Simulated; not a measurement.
RbCl:
```xyz
2
Lattice="0.0000 3.3074 3.3074 3.3074 0.0000 3.3074 3.3074 3.3074 0.0000" Properties=species:S:1:pos:R:3 pbc="T T T"
Rb     0.0000     0.0000     0.0000
Cl     3.3074     3.3074     3.3074
```

Tensor components refer to the Cartesian frame of this cell.

Q: Give the high-frequency dielectric tensor and the Born effective charge tensors of the independent atoms from DFPT, r²SCAN in a plane-wave PAW code.

A: 
ε∞:
```
2.24  0.00  0.00
0.00  2.24  0.00
0.00  0.00  2.24
```
Z* of atom 1 (Rb), rows: field, columns: displacement, in e:
```
1.15  0.00  0.00
0.00  1.15  0.00
0.00  0.00  1.15
```
Z* of atom 2 (Cl), rows: field, columns: displacement, in e:
```
-1.15   0.00   0.00
 0.00  -1.15   0.00
 0.00   0.00  -1.15
```

Static charges for comparison (Bader): Rb1 +0.86, Cl2 -0.86 e. Born charges measure polarisation by displacement and can exceed these by far.

Space group Fm-3m (rock salt). The r²SCAN relaxation kept the symmetry of its start; phonons on a q-mesh show no instability. Spin–orbit coupling is left out wherever it is not named.

Potentials: the later of the program's two PAW sets.
